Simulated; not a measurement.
Unnamed-code input:

Unnamed-code input:
```yaml
crystal:
  lattice:
    - [5.2747007061, 0.0, 0.0]
    - [0.0, 3.4683818885, 0.0]
    - [0.0, 0.0, 5.8148035528]
  atoms:
    - { symbol: Ni, position: [0.5051004512, 0.25, 0.6937278056] }
    - { symbol: Ni, position: [0.4948995488, 0.75, 0.3062721944] }
    - { symbol: Ni, position: [0.9948995488, 0.75, 0.1937278056] }
    - { symbol: Ni, position: [0.0051004512, 0.25, 0.8062721944] }
    - { symbol: Ge, position: [0.691033233, 0.25, 0.0867174366] }
    - { symbol: Ge, position: [0.308966767, 0.75, 0.9132825634] }
    - { symbol: Ge, position: [0.808966767, 0.75, 0.5867174366] }
    - { symbol: Ge, position: [0.191033233, 0.25, 0.4132825634] }
kpoints:
  mp_grid: { grid: [8, 12, 7] }
  band_path:
    path:
      - [[0.0, 0.0, 0.0], [0.5, 0.0, 0.0], [0.5, 0.5, 0.0], [0.0, 0.5, 0.0], [0.0, 0.0, 0.0], [0.0, 0.0, 0.5], [0.5, 0.0, 0.5], [0.5, 0.5, 0.5], [0.0, 0.5, 0.5], [0.0, 0.0, 0.5]]  # Γ-X-S-Y-Γ-Z-U-R-T-Z
      - [[0.5, 0.0, 0.0], [0.5, 0.0, 0.5]]  # X-U
      - [[0.0, 0.5, 0.0], [0.0, 0.5, 0.5]]  # Y-T
      - [[0.5, 0.5, 0.0], [0.5, 0.5, 0.5]]  # S-R
    npoints: 9
hamiltonian:
  xc: r2scan
  pseudopotentials: { kind: paw }
scf:
  n_extra_bands: 16
  convergence: { dr2_threshold: 0.0000000001 }
  occupations: { method: gaussian, width: 0.05 }
checkpoint: { write: metal.run }
output:
  forces: true
  stress: true
  eigenvalues: true
  cutoff_correction: 700 eV
  dos:
    e_range: [-15.0, 12.0]
    de: 0.05
    nscf_kmesh: { grid: [12, 18, 11] }
    projected: { site_lists: { cell: [Ge, Ni] } }
```

Output (shortened):

```
Pseudopotentials: kind: paw
Pseudopotential: Ni, paw, valence charge 18
Pseudopotential: Ge, paw, valence charge 14
Functional definition: r2SCAN
Crystal: 8 atoms, lattice volume = 106.380 Å³
Basis set: ecut = 500 eV, 2723 PW (Γ), exchange–correlation on 160×108×180 points (64 copies of the dense FFT grid, shifted against one another)
Bands: 80, of which v1, the nominal top of the filled ones, is band 64 counted from 1 (63 counted from 0)
Symmetry: 8 space group operations
Space group: Pnma (ITA 62), of the structure as read, at distance tolerance 4.7e-5 Å
k-points: 140 of 672
PAW frozen core: Ni, regenerated for the run's functional
PAW frozen core: Ge, regenerated for the run's functional
Initial wavefunctions: pseudopotential atomic-orbital guess
Eigensolver: davidson
Functional: x = r2scan, c = r2scan; τ floored in thin density (d = 2e-4 eV/Å³)
SCF iter   1: F=—  HF=-40594.634458 eV  |F-HF|=—  |Δ(HF+E_count)|=         —  Δρ=2.31e-2  dr2=4.14e-1  dr2_τ=1.93e-1  ethr=1.77e-3  ⟨swp⟩=5.6  Hψ=38981  notcnv=0  defer=423
all-band conjugate gradients solve this SCF's bands
preconditioner: auto → Kerker (q_TF=auto, 2.814 Å⁻¹)
SCF iter   2: F=—  HF=-40594.912529 eV  |F-HF|=—  |Δ(HF+E_count)|=   2.78e-1  Δρ=1.48e-2  dr2=1.16e-1  dr2_τ=2.54e-3  ethr=3.23e-4  ⟨swp⟩=3.0  Hψ=23114  notcnv=0  defer=1202
SCF iter   3: F=—  HF=-40594.893303 eV  |F-HF|=—  |Δ(HF+E_count)|=   1.92e-2  Δρ=8.11e-3  dr2=5.64e-2  dr2_τ=1.86e-4  ethr=9.09e-5  ⟨swp⟩=2.7  Hψ=18957  notcnv=0  defer=1202
SCF iter   4: F=—  HF=-40594.887573 eV  |F-HF|=—  |Δ(HF+E_count)|=   5.73e-3  Δρ=1.79e-3  dr2=3.37e-3  dr2_τ=7.98e-5  ethr=4.41e-5  ⟨swp⟩=2.0  Hψ=11824  notcnv=0  defer=1202
SCF iter   5: F=—  HF=-40594.887828 eV  |F-HF|=—  |Δ(HF+E_count)|=   2.55e-4  Δρ=1.40e-3  dr2=1.35e-3  dr2_τ=9.93e-6  ethr=2.63e-6  ⟨swp⟩=2.4  Hψ=17843  notcnv=0  defer=1202
SCF iter   6: F=—  HF=-40594.888235 eV  |F-HF|=—  |Δ(HF+E_count)|=   4.07e-4  Δρ=7.94e-4  dr2=6.56e-4  dr2_τ=2.60e-6  ethr=1.05e-6  ⟨swp⟩=2.0  Hψ=13558  notcnv=0  defer=1202
SCF iter   7: F=—  HF=-40594.888247 eV  |F-HF|=—  |Δ(HF+E_count)|=   1.26e-5  Δρ=5.21e-4  dr2=2.46e-4  dr2_τ=2.08e-6  ethr=5.12e-7  ⟨swp⟩=1.0  Hψ=10285  notcnv=0  defer=1202
SCF iter   8: F=—  HF=-40594.888240 eV  |F-HF|=—  |Δ(HF+E_count)|=   7.71e-6  Δρ=9.15e-5  dr2=7.95e-6  dr2_τ=1.21e-7  ethr=1.92e-7  ⟨swp⟩=1.8  Hψ=12058  notcnv=0  defer=1202
SCF iter  13: F=-40594.888241 eV  HF=-40594.888241 eV  |F-HF|=4.37e-11  |Δ(HF+E_count)|=  9.46e-11  Δρ=2.80e-7  dr2=5.42e-11  dr2_τ=3.18e-13  ethr=1.00e-12  ⟨swp⟩=3.5  Hψ=42852  notcnv=0
SCF 1 converged in 13 iterations: F = -40594.888241 eV  dr2 = 5.42e-11
NSCF: frozen V_eff on 112 k-points
NSCF: frozen V_eff on 420 k-points
SCF converged after 13 iterations
Free energy (F): -40594.888241 eV
Harris-Foulkes:  -40594.888241 eV  (|F-HF|=4.37e-11)
Internal energy: -40594.885214 eV  (E = F + TS)
E sigma→0 (E₀):  -40594.886727 eV
Entropy (-TS):   -0.003027 eV (-0.378 meV/atom)
Estimated correction to a cutoff of 700 eV: -0.014911 eV
Fermi energy:    15.538779 eV
--- Per-component energies (eV) ---
  E_band       = -1691.168799
  E_kinetic    = 1588.028505
  E_local      = -23411.125212  (includes V_loc(G=0)·N_el)
  E_nonlocal   = 4251.086748
  E_hartree    = 10071.596853
  E_xc         = -595.930580
  E_vxc        = -746.927565  (∫ρ·V_xc dr)
  E_paw        = -14724.928842  (= ΣΔE_a)
  E_vpaw       = -3566.282096  (= ΣTr[D̂ρ^β])
  E_aug_tail   = 0.001018  (compensation charges beyond the density's cutoff)
  E_vtau       = 50.856987  (kinetic-family band-sum trace: ∫τ·v_τ [+ j·A + Jᵃ·Aᵃ] dr)
  E_ewald      = -17768.070368
  E_core_change = -5.543337  (= ΣΔE_core)
  E_smearing   = -0.003027  (= −TS)
  E_closure    = 0.000000  (closes the sum)
  Σ components = -40594.888241   (vs F -40594.888241, Δ=0.00e0)
  [band-id]    e_kinetic+e_local+e_nonlocal+2·e_hartree+e_vxc+e_vpaw+e_augmentation_tail+e_vtau = -1691.167908   (vs E_band -1691.168799, Δ=8.90e-4)
--- Forces (eV/Å), atoms counted from 1 ---
  atom   1  Ni     0.00021030     0.00000000    -0.00032382
  atom   2  Ni    -0.00021030     0.00000000     0.00032382
  atom   3  Ni    -0.00021030     0.00000000    -0.00032382
  atom   4  Ni     0.00021030     0.00000000     0.00032382
  atom   5  Ge    -0.00007860     0.00000000    -0.00059194
  atom   6  Ge     0.00007860     0.00000000     0.00059194
  atom   7  Ge     0.00007860     0.00000000    -0.00059194
  atom   8  Ge    -0.00007860     0.00000000     0.00059194
  max |Σ_I F_I| component: 6.94e-18 eV/Å
--- Stress (GPa, compression-positive) ---
       -0.001883       0.000000       0.000000
        0.000000       0.002758       0.000000
        0.000000       0.000000      -0.002616
  P = ⅓ Tr σ = -0.0006 GPa (-0.006 kbar)
  The stress holds the Pulay correction. Without it, at fixed plane waves, as pw.x and ABINIT print it: P = -0.1372 GPa
  The stress includes an estimate of the error left by incomplete SCF convergence (largest component -0.0001 GPa).
--- Band table (eV; the first three rows and the last of 140) ---
  k-point 0: bands = ["-91.7239", "-91.7221", "-91.7204", "-91.7186", "-50.6894", "-50.6851", "-50.6790", "-50.6692", "-50.6653", "-50.6616", "-50.6492", "-50.6448", "-50.6405", "-50.6361", "-50.6258", "-50.6238", "-9.8634", "-9.8494", "-9.8421", "-9.8367", "-9.8228", "-9.7993", "-9.7990", "-9.7919", "-9.7837", "-9.7804", "-9.7794", "-9.7683", "-9.7683", "-9.7615", "-9.7606", "-9.7508", "-9.7487", "-9.7467", "-9.7462", "-9.7434", "1.8856", "5.2791", "6.3682", "6.8081", "8.9004", "9.4702", "11.4183", "11.7929", "11.8085", "11.8497", "11.9338", "12.1355", "12.2254", "12.6584", "12.7131", "12.8268", "13.0542", "13.3175", "13.3670", "13.5155", "13.5471", "13.5648", "13.6073", "13.6327", "13.7437", "14.3410", "14.3891", "14.6956", "16.3482", "16.4907", "19.4393", "19.7169", "20.2440", "20.2998", "20.4203", "21.5860", "22.6776", "22.7267", "22.9938", "23.1764", "25.2473", "25.2836", "25.3448", "25.9439"]
  k-point 1: bands = ["-91.7238", "-91.7223", "-91.7202", "-91.7186", "-50.6892", "-50.6854", "-50.6785", "-50.6699", "-50.6648", "-50.6617", "-50.6490", "-50.6452", "-50.6401", "-50.6363", "-50.6257", "-50.6239", "-9.8627", "-9.8501", "-9.8417", "-9.8367", "-9.8219", "-9.8008", "-9.7984", "-9.7904", "-9.7846", "-9.7800", "-9.7792", "-9.7678", "-9.7675", "-9.7629", "-9.7595", "-9.7527", "-9.7504", "-9.7460", "-9.7459", "-9.7435", "1.9769", "4.8009", "6.7192", "6.8483", "8.8082", "9.8138", "11.1224", "11.7682", "11.8196", "11.8219", "11.8717", "12.2265", "12.2311", "12.6458", "12.7473", "12.7923", "13.0855", "13.2491", "13.3273", "13.3876", "13.5132", "13.5376", "13.5910", "13.7396", "13.8944", "14.2280", "14.7143", "14.7255", "16.5817", "16.6420", "18.7203", "19.6284", "20.1290", "20.3021", "20.3185", "21.5884", "22.6629", "22.8633", "23.2661", "23.3664", "25.1095", "25.2270", "25.4703", "26.3824"]
  k-point 2: bands = ["-91.7237", "-91.7226", "-91.7199", "-91.7188", "-50.6887", "-50.6862", "-50.6772", "-50.6715", "-50.6640", "-50.6621", "-50.6486", "-50.6460", "-50.6392", "-50.6367", "-50.6254", "-50.6242", "-9.8607", "-9.8520", "-9.8407", "-9.8371", "-9.8192", "-9.8046", "-9.7967", "-9.7871", "-9.7860", "-9.7790", "-9.7788", "-9.7669", "-9.7665", "-9.7652", "-9.7565", "-9.7565", "-9.7536", "-9.7465", "-9.7453", "-9.7437", "2.2486", "4.0257", "6.9597", "7.1086", "8.7977", "10.4094", "10.5374", "11.6878", "11.7857", "11.8900", "11.9269", "12.2438", "12.3778", "12.7105", "12.7172", "12.8365", "12.9601", "13.0526", "13.2205", "13.3303", "13.3826", "13.5822", "13.7176", "13.7347", "13.9894", "14.1948", "14.7880", "15.3585", "16.5880", "17.1752", "17.8263", "18.9703", "19.5775", "20.4417", "20.9003", "21.5824", "22.5275", "23.1345", "23.2484", "23.4672", "24.8907", "25.4244", "25.5321", "25.5558"]
  k-point 139: bands = ["-91.7212", "-91.7212", "-91.7212", "-91.7212", "-50.6811", "-50.6811", "-50.6811", "-50.6811", "-50.6462", "-50.6462", "-50.6462", "-50.6462", "-50.6420", "-50.6420", "-50.6420", "-50.6420", "-9.8440", "-9.8440", "-9.8440", "-9.8440", "-9.8036", "-9.8036", "-9.8036", "-9.8036", "-9.7739", "-9.7739", "-9.7739", "-9.7739", "-9.7574", "-9.7574", "-9.7574", "-9.7574", "-9.7429", "-9.7429", "-9.7429", "-9.7429", "6.0928", "6.0928", "6.0928", "6.0928", "9.1445", "9.1445", "9.1445", "9.1445", "12.1151", "12.1151", "12.1151", "12.1151", "12.4837", "12.4837", "12.4837", "12.4837", "13.1700", "13.1700", "13.1700", "13.1700", "13.5447", "13.5447", "13.5447", "13.5447", "13.8396", "13.8396", "13.8396", "13.8396", "17.7521", "17.7521", "17.7521", "17.7521", "19.2413", "19.2413", "19.2413", "19.2413", "22.2489", "22.2489", "22.2489", "22.2489", "23.3464", "23.3464", "23.3464", "23.3464"]
  band table: 80 of 80 bands, residual norms ≤ 1.0e-3 eV
```

Cost: roughly 6 core-minutes on shared cores.

Symmetry was held in the r²SCAN relaxation. No spin polarisation was allowed. Spin–orbit coupling is left out wherever it is not named.

Potentials: the later of the program's two PAW sets.

The unnamed code is a plane-wave DFT program.
